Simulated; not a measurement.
Hypothetical WSi2 (space group Fddd), energy against volume

hypothetical WSi2 (space group Fddd)

```yaml
crystal:
  lattice:
    - [0.00000, 3.97406, 4.48659]
    - [2.29550, 0.00000, 4.48659]
    - [2.29550, 3.97406, 0.00000]
  atoms:
    - { symbol: Si, position: [0.66352, 0.33648, 0.66352] }
    - { symbol: Si, position: [0.33648, 0.66352, 0.33648] }
    - { symbol: Si, position: [0.58648, 0.91352, 0.58648] }
    - { symbol: Si, position: [0.91352, 0.58648, 0.91352] }
    - { symbol: W, position: [0.00000, 0.00000, 0.00000] }
    - { symbol: W, position: [0.25000, 0.25000, 0.25000] }
```

The volume is varied about the relaxed value V₀ at fixed cell shape. The atoms relax within the cell's symmetry.

The numbers are results of PBE (plane waves to 420 eV, PAW, scalar-relativistic), not measurements. k mesh 13×13×13 (Γ-centred), Fermi-Dirac smearing 0.05 eV. E stands for the smeared free energy. Compression counts positive. With the shape held, the modulus is that of even scaling; a crystal free to change shape is softer. Spin-orbit coupling is left out, though W is heavy. WSi2 is run without spin polarisation. WSi2 was placed on the given prototype; in this space group it isn't among the measured cells at hand, so it is a hypothetical phase, unless it forms under other conditions; the measured ambient cells at hand have space group No. 139. WSi2 was relaxed with its symmetry unable to fall. ΔE is measured from the relaxed starting cell.

```csv
V/V₀,ΔE (eV/atom),P (GPa)
0.900,0.112,28.8
0.917,0.075,22.9
0.933,0.046,17.4
0.950,0.025,12.5
0.967,0.011,7.9
0.983,0.003,3.8
1.000,0.000,0.0
1.017,0.002,-3.5
1.033,0.010,-6.6
1.050,0.021,-9.5
1.067,0.036,-12.1
1.083,0.055,-14.5
1.100,0.077,-16.6
```

Key numbers:

| Quantity | Value |
|---|---|
| Pressure at the smallest volume | 28.8 GPa |
| Energy cost of the largest compression | 112 meV/atom |
| Energy cost of the largest expansion | 77 meV/atom |
| Bulk modulus at fixed cell shape B₀ (third-order Birch-Murnaghan fit) | 216 GPa |
| Pressure derivative B₀′ (fit) | 4.5 |
| Equilibrium volume of the fit | 13.64 Å³/atom |
| Pressure for 5 % compression (fit) | 12.4 GPa |

(A scan under strain: stresses follow from slopes of the energy per volume, elastic moduli from its curvatures.)
